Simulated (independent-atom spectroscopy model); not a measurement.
Ion backscattering of Ta₅AuS

Material: Ta₅AuS, density 15.215 g/cm³ (from a DFT-relaxed cell). Calculated for a thin film: kinematic factor at the mean atomic weight, Rutherford cross section in the laboratory frame with L'Ecuyer screening, area = atoms × cross section. Energy loss, isotope splitting and nuclear resonances are left out, resolution is ideal, and atoms about as light as the ion give no peak.

Input settings:

```yaml
task: "rbs"
elements: ["Ta", "Au", "S"]
counts: [5, 1, 1]
density: 15.215   # g/cm^3
ion: "He"
ion_energy: 1.5   # MeV
scattering_angle: 165   # deg
```

Conditions: 1.5 MeV ⁴He ions, scattering angle 165°.

```
energy (keV)  assignment  relative intensity  kinematic factor  cross section (b/sr)
         916           S                0.95            0.6105                 0.590
        1375          Ta               100.0            0.9167                  12.4
        1385          Au                23.4            0.9232                  14.5
```
